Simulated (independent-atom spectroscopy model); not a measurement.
**X-ray reflectivity of Zr / AlAs / Ti / Ni / Si**

Model calculation of the specular X-ray reflectivity by Parratt recursion with Névot-Croce roughness and Henke factors; no beam divergence or background; θ is the grazing angle of incidence, not 2θ. Photon energy 10000 eV; layers from the top.

```tsv
layer	density (g/cm³)	thickness (nm)	roughness of its top (nm)
Zr	5.85	12.3	0.35
AlAs	3.71	3.71	0.17
Ti	4.41	41.2	0.68
Ni	7.58	4.46	0.92
Si	2.33	substrate	0.67
```

(θ (°), log₁₀ R): (0.060, -0.01), (0.070, -0.01), (0.080, -0.01), (0.090, -0.01), (0.100, -0.01), (0.110, -0.02), (0.120, -0.02), (0.130, -0.02), (0.140, -0.02), (0.150, -0.02), (0.160, -0.03), (0.170, -0.03), (0.180, -0.03), (0.190, -0.04), (0.200, -0.04), (0.210, -0.05), (0.220, -0.06), (0.230, -0.09), (0.240, -0.19), (0.250, -0.25), (0.260, -0.45), (0.270, -0.41), (0.280, -0.37), (0.290, -0.70), (0.300, -0.80), (0.310, -0.54), (0.320, -0.64), (0.330, -1.19), (0.340, -1.51), (0.350, -0.97), (0.360, -0.97), (0.370, -1.43), (0.380, -2.92), (0.390, -1.60), (0.400, -1.40), (0.410, -1.70), (0.420, -2.65), (0.430, -1.75), (0.440, -1.39), (0.450, -1.41), (0.460, -1.83), (0.470, -3.30), (0.480, -1.86), (0.490, -1.45), (0.500, -1.41), (0.510, -1.65), (0.520, -2.35), (0.530, -2.64), (0.540, -1.90), (0.550, -1.71)

The reflectivity stays below one half from 0.26° on. Away from its ends the grid shows 7 minima deeper than 0.02 in log₁₀ R, and log₁₀ R is -1.7 at 0.55°.
